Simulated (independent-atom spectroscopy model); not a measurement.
Simulated ion backscattering from a thin film (Rutherford cross sections with L'Ecuyer screening, mean atomic weights, no energy loss or resonances); ideal resolution, and atoms about as light as the ion give no peak. Conditions: 3 MeV ⁷Li ions, scattering angle 150°.

Problem. Every element of the compound shows at least one peak. Which elements are present, and in what ratio?

```tsv
energy (keV)	relative intensity
163	1.3
1920	100.0
2233	52.8
```

In this model the signal per atom, relative to the largest, is 0.00628 for the peak at 163, 0.474 for the peak at 1920, 1.00 for the peak at 2233.

Solution. YCo₄B₄. Assignments: 163 B, 1920 Co, 2233 Y. Intensity over signal per atom gives B 1.3/0.00628 ≈ 210, Co 100.0/0.474 ≈ 210, Y 52.8/1.00 ≈ 53, in the ratio 4 : 4 : 1.
